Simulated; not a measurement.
Ti$_{2}$NS$_{2}$:
```
CELL_PARAMETERS angstrom
      3.17404     0.00000     0.00000
     -1.58702     2.74880     0.00000
      0.00000     0.00000    37.00000
ATOMIC_POSITIONS crystal
  S  0.33333 0.66667 0.42729
  Ti 0.66667 0.33333 0.46831
  N  0.00000 0.00000 0.50000
  Ti 0.33333 0.66667 0.53169
  S  0.66667 0.33333 0.57271
```
Free-standing layer in the xy plane with vacuum along z and no interaction between images.

Relaxed with r²SCAN+D4.

Question: All from the unnamed program at the r²SCAN+D4 level (PAW), unless another level is named. Give the electronic character.

Answer: metallic.

Question: Next, the work function?

Answer: 5.88 eV.

Space group P-3m1 (M2XT2 MXene (fcc sites)-type). The layer was typed in or built on a layer type; whether it exists free-standing was not checked. The cell was relaxed with r²SCAN+D4 under the symmetry of its start; its stability against distortions is not shown here. The workflow began spin-polarised and lost its moments.

Potentials: the later of the program's two PAW sets.
